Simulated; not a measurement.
AlN:
Space group P6₃mc (No. 186); a = b = 3.0888 Å, c = 4.9431 Å, α = β = 90.00°, γ = 120.00°

```tsv
atom	site	symmetry	x	y	z
Al	2b	3m.	0.6667	0.3333	0.0036
N	2b	3m.	0.3333	0.6667	0.1216
```

Relaxed at zero pressure with LDA in a plane-wave PAW code.

Task: The volume is lowered by 3 % and shape and atoms relax at that volume. What pressure results, and how do the axes share the change?

Result: 6.8 GPa; a -0.9 %, b -0.9 %, c -1.2 %; the energy rises by 6 meV/atom.

Task: The gap sampled on the k-mesh is 4.42 eV before. And after?

Result: 4.68 eV.

Task: Give the new structure.

Result: 
Space group P6₃mc (No. 186); a = 3.0598 Å, b = 3.0598 Å, c = 4.8860 Å, α = 90.00°, β = 90.00°, γ = 120.00°

| atom | site | symmetry | x | y | z |
|---|---|---|---|---|---|
| Al | 2b | 3m. | 0.6667 | 0.3333 | 0.0039 |
| N | 2b | 3m. | 0.3333 | 0.6667 | 0.1213 |

The phase is kept; no other phase was compared at this pressure.

Space group P6_3mc (wurtzite). The LDA relaxation kept the symmetry of its start; phonons on a q-mesh show no instability.

Potentials: the later of the program's two PAW sets.
